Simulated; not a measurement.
# PaS (antiNiAs structure)

The computed numbers are results of LDA, scalar-relativistic (collinear spin) in a plane-wave PAW code at 420 eV, 10×10×6 k-mesh, Gaussian smearing of 0.05 eV; PAW files: the program's generated set soft_2.

```yaml
crystal:
  lattice:
    - [3.59443, 0.00000, 0.00000]
    - [-1.79722, 3.11287, 0.00000]
    - [0.00000, 0.00000, 7.08165]
  atoms:
    - { symbol: Pa, position: [0.33333, 0.66667, 0.25000] }
    - { symbol: Pa, position: [0.66667, 0.33333, 0.75000] }
    - { symbol: S, position: [0.00000, 0.00000, 0.00000] }
    - { symbol: S, position: [0.00000, 0.00000, 0.50000] }
```

This is a trial structure: such lanthanide and actinide compounds mostly take the rock-salt structure.

Magnetic state: non-magnetic, site spin moments none.

The run above is the reference. The same cell was run again with other input settings; several of them aren't fit for production, so the rows show the settings' effect and aren't properties of the material.

| keys changed | outcome | ΔE (meV/atom) | P (GPa) | gap on the mesh (eV) | cell moment (μB) | largest force component (eV/Å) | SCF iterations | rough core-seconds | new warnings |
| --- | --- | --- | --- | --- | --- | --- | --- | --- | --- |
| none (reference) | converged | 0.0 | 0.0 | metal | 0.00 | 0.000 | – | – | – |
| scf.eigensolver.kind: "davidson"; basis.precision: "f64"; basis.xc_grid: 1 | converged | 0.0 | 0.0 | metal | 0.00 | 0.000 | 11 | 50 | – |
| scf.eigensolver.kind: "davidson" | converged | 0.0 | 0.0 | metal | 0.00 | 0.000 | 11 | 50 | – |

These changes also left energy (to 0.1 meV/atom), pressure, gap, moment and forces as in the reference: scf.eigensolver.kind: "davidson"; basis.precision: "f64"; scf.mixing.preconditioner: "ldos" | scf.convergence.dr2_threshold: 1e-05.

ΔE is the energy with the smearing extrapolated to zero. It is left out where the change alters the Hamiltonian or the spin treatment. The varied runs start from atomic densities (corrected by the program's trained start where that serves), with the default search for lower states unless a row changes it.

(1) What happens with these changes: kpoints.mp_grid.grid: [10, 10, 6] → [8, 8, 5]?

Answer:

(1) outcome converged, ΔE (meV/atom) 6.0, P (GPa) 0.2, gap on the mesh (eV) metal, cell moment (μB) 0.00, largest force component (eV/Å) 0.000, SCF iterations 11, rough core-seconds 40.

Changing scf.eigensolver.kind only steers the path to self-consistency, so the energy stays within 0.5 meV/atom.

Of the reference: Spin–orbit coupling, which matters for such heavy elements, is left out. The run wasn't fully tested for a lower electronic state. The starting moments died out; a magnetic state reached from other starts isn't excluded.
